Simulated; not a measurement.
The cell whose phonons are given is a generated cell of W: the first start was made by placing the elements on the sites of a structure type, and the end was not matched to a known phase here, so it may be hypothetical. Known forms of W include space group No. 229.

Phonons of a relaxed structure of W by density-functional perturbation theory (low response-accuracy setting, no LO–TO term) at Γ and zone-boundary points with q components 0 or ½ of the primitive reciprocal vectors. Method: PBEsol (plane waves to 420 eV, PAW, scalar-relativistic). Γ-centred k-mesh 20×20×20, Fermi–Dirac smearing 0.05 eV. The values are rounded to 5 cm⁻¹; in metals and narrow-gap cells they move by 10 % and more with mesh and smearing.

```yaml
crystal:
  lattice:
    - [0.00000, 1.99893, 1.99893]
    - [1.99893, 0.00000, 1.99893]
    - [1.99893, 1.99893, 0.00000]
  atoms:
    - { symbol: W, position: [0.00000, 0.00000, 0.00000] }
```

Space group Fm-3m (No. 225), fcc (Cu type).

### Question
Are there soft modes? Where, and how strong?

### Answer
Yes, at L: a degenerate transverse pair lies at only about 10 cm⁻¹, so close to zero that mesh and smearing could turn it imaginary. No mode is imaginary at the sampled points, but this does not prove stability: other wavevectors were not sampled, and fcc W is known from calculations to be unstable to shear.

### Question
Give the phonon wavenumbers.

### Answer
```json
[
 {"q": "Γ", "wavenumbers (cm⁻¹; i marks imaginary)": "0 (×3)"},
 {"q": "L (½, 0, 0)", "wavenumbers (cm⁻¹; i marks imaginary)": "10 (×2), 235"},
 {"q": "X (½, ½, 0)", "wavenumbers (cm⁻¹; i marks imaginary)": "105 (×2), 220"}
]
```

No spin polarisation in the result.
